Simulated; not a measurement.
# Energy landscape near a BiSbPt₂ structure

Method: DFT PBE, scalar-relativistic, plane waves, PAW.

Settings: cutoff 420 eV, Γ-centred mesh 10×10×8 on the computed 4-atom cell, Gaussian smearing of 0.10 eV; no spin polarisation.

Reference cell:

```
CELL_PARAMETERS angstrom
4.27592 0.00000 0.00000
-2.13796 3.70306 0.00000
0.00000 0.00000 5.55270
ATOMIC_POSITIONS crystal
Sb 0.33333 0.66667 0.50000
Bi 0.00000 0.00000 0.00000
Pt 0.66667 0.33333 0.74502
Pt 0.66667 0.33333 0.25498
```

Each variant moves atoms of this cell by the vectors given, if any (Å), and then applies a symmetric strain (tensor components, Cartesian axes). The reference cell isn't relaxed at this level. Energies are per atom at zero smearing, counted from the lowest variant. Pressure is positive in compression.

1. strain (xx yy zz yz xz xy, %) -0.03 -0.25 -0.10 -0.22 -0.50 -0.13; moves: Sb1 (0.313, 0.171, -0.167); Bi2 (-0.120, -0.017, 0.016); Pt3 (-0.168, 0.029, 0.023); Pt4 (-0.025, -0.183, 0.128)
2. strain (xx yy zz yz xz xy, %) -1.34 -1.70 -2.27 -0.50 0.46 -0.17; moves: Sb1 (0.052, 0.028, -0.011); Bi2 (-0.014, 0.047, -0.002); Pt3 (-0.026, -0.063, 0.047); Pt4 (-0.012, -0.011, -0.035)
3. strain (xx yy zz yz xz xy, %) -0.39 -3.32 -0.24 0.00 0.00 -0.10; moves: Sb1 (0.069, 0.034, 0.000); Bi2 (-0.054, 0.128, 0.000); Pt3 (-0.007, -0.081, 0.027); Pt4 (-0.007, -0.081, -0.027)

| variant | ΔE (meV/atom) | P (GPa) | largest force (eV/Å) | space group |
| --- | --- | --- | --- | --- |
| 1 | 160.9 | 11.25 | 3.71 | P1 |
| 2 | 0.0 | 11.97 | 1.29 | P1 |
| 3 | 15.2 | 10.38 | 1.41 | Pm |

Spin–orbit coupling is left out, which can shift energies with elements as heavy as these.

Time and hardware: 3 timed runs behind this (PBE single point; inputs of 4 atoms) needed 66 s to 1.9 min of wall time each, on one thread (processor not recorded). The program was a development build.
